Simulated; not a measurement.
TiC, in the lowest among the structures calculated here: Fm-3m (No. 225), cF8, rock salt type; a = b = c = 4.328 Å, α = β = γ = 90.00°; Ti 4a (0.000, 0.000, 0.000); C 4b (0.500, 0.500, 0.500). Calculation: r2SCAN (plane waves to 500 eV, PAW, scalar-relativistic). Element references, the lowest calculated here: Ti (P6/mmm, not the ambient form), C (R-3m).

Total energies (eV/atom, σ → 0; comparable only within this code, potentials and settings):

| phase | E (eV/atom) |
|---|---|
| TiC (Fm-3m) | -1379.008 |
| Ti (P6/mmm) | -2504.386 |
| C (R-3m) | -251.669 |

Question: What is the formation energy of this Fm-3m form of TiC from the elements?

Answer: E_f = -1379.008 − [1 × (-2504.386) + 1 × (-251.669)] / 2 = -0.98 eV/atom (-2.0 eV per formula unit).

Static energies, no anion corrections, no zero-point energy. Values are rounded to 0.01 eV/atom. The compounds carry no spin polarisation.
